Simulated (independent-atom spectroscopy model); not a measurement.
Lu₂Be₂GeO₇: ion backscattering

Material: Lu₂Be₂GeO₇, density 7.144 g/cm³ (from a DFT-relaxed cell). Calculated for a thin film: kinematic factor at the mean atomic weight, Rutherford cross section in the laboratory frame with L'Ecuyer screening, area = atoms × cross section. Energy loss, isotope splitting and nuclear resonances are left out, resolution is ideal, and atoms about as light as the ion give no peak.

Conditions: 1 MeV ⁴He ions, scattering angle 165°.

| energy (keV) | assignment | relative intensity | kinematic factor | cross section (b/sr) |
| --- | --- | --- | --- | --- |
| 153 | Be | 0.21 | 0.1527 | 0.0560 |
| 366 | O | 4.0 | 0.3659 | 0.302 |
| 805 | Ge | 10.3 | 0.8050 | 5.40 |
| 914 | Lu | 100.0 | 0.9140 | 26.2 |

Q: How do the shares of the listed intensity compare with the atomic fractions?

A: Lu: 87.3 % of the intensity, 16.7 % of the atoms; Ge: 9.0 % of the intensity, 8.3 % of the atoms; O: 3.5 % of the intensity, 58.3 % of the atoms; Be: 0.2 % of the intensity, 16.7 % of the atoms. The Rutherford cross section grows roughly as Z².
